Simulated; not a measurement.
**KH (Pm) at 2 levels of theory**

One geometry, relaxed with PBE; plane waves with PAW potentials, scalar-relativistic. No spin polarisation. Gaps are the least over mesh and band path; pressure is positive in compression, and isn't given for hybrids.

```cif
data_structure
_symmetry_space_group_name_H-M 'P 1'
_symmetry_Int_Tables_number 1
_cell_length_a 5.7143
_cell_length_b 4.0245
_cell_length_c 7.0881
_cell_angle_alpha 90.000
_cell_angle_beta 113.733
_cell_angle_gamma 90.000
_cell_volume 149.22
loop_
_atom_site_label
_atom_site_type_symbol
_atom_site_fract_x
_atom_site_fract_y
_atom_site_fract_z
_atom_site_occupancy
K1 K 0.45846 0.50000 0.46403 1
K2 K 0.09271 0.50000 0.83906 1
K3 K 0.74294 0.00000 0.12726 1
H1 H 0.59247 0.50000 0.86991 1
H2 H 0.86719 0.00000 0.53955 1
H3 H 0.24622 0.00000 0.16019 1
```

```csv
level,cutoff (eV),k mesh,gap (eV),pressure (GPa)
PBE,420,6×6×4,3.20,0.0
```

**Question.** What comes out on the same cell with HSE06?

**Answer.**
| level | cutoff (eV) | k mesh | gap (eV) | pressure (GPa) |
| --- | --- | --- | --- | --- |
| HSE06 | 420 | 4×4×4 | 4.17 | - |

The structure comes from a generated guess; another structure or a mixture of phases may lie lower.

Wall times with 6 atoms in the input, where recorded: PBE cell relaxation, 11 s; PBE single point, 32 s; HSE06 single point, 4 min. They ran on 4 threads of Arm Neoverse V1. The times give a sense of scale, and aren't a controlled comparison. The hosts were shared with other jobs. The program was a development build.
